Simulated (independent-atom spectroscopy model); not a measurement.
Simulated ion backscattering from a thin film (Rutherford cross sections with L'Ecuyer screening, mean atomic weights, no energy loss or resonances); ideal resolution, and atoms about as light as the ion give no peak. Conditions: 3 MeV ⁷Li ions, scattering angle 150°.

Problem. Every element of the compound shows at least one peak. Which elements are present, and in what ratio?

```
energy (keV)  relative intensity
         515                 7.6
        1307                13.5
        1524                39.2
        2282               100.0
```

In this model the signal per atom, relative to the largest, is 0.0253 for the peak at 515, 0.135 for the peak at 1307, 0.196 for the peak at 1524, 1.00 for the peak at 2282.

Solution. K₂MoSO₃. Assignments: 515 O, 1307 S, 1524 K, 2282 Mo. Intensity over signal per atom gives O 7.6/0.0253 ≈ 300, S 13.5/0.135 ≈ 100, K 39.2/0.196 ≈ 200, Mo 100.0/1.00 ≈ 100, in the ratio 3 : 1 : 2 : 1.
